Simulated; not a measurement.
LiCl:
```
LiCl
1.0
    0.00000     2.48228     2.48228
    2.48228     0.00000     2.48228
    2.48228     2.48228     0.00000
Li Cl
1 1
Direct
  0.00000   0.00000   0.00000
  0.50000   0.50000   0.50000
```

Tensor components refer to the Cartesian frame of this cell.

Question: Give the high-frequency dielectric tensor and the Born effective charge tensors of the independent atoms from DFPT, the unnamed program at the LDA level (PAW).

Answer: 
ε∞:
```
3.18  0.00  0.00
0.00  3.18  0.00
0.00  0.00  3.18
```
Z* of atom 1 (Li), rows: field, columns: displacement, in e:
```
1.16  0.00  0.00
0.00  1.16  0.00
0.00  0.00  1.16
```
Z* of atom 2 (Cl), rows: field, columns: displacement, in e:
```
-1.16   0.00   0.00
 0.00  -1.16   0.00
 0.00   0.00  -1.16
```

Space group Fm-3m (rock salt). The LDA relaxation kept the symmetry of its start; phonons on a q-mesh show no instability.

Potentials: the later of the program's two PAW sets.
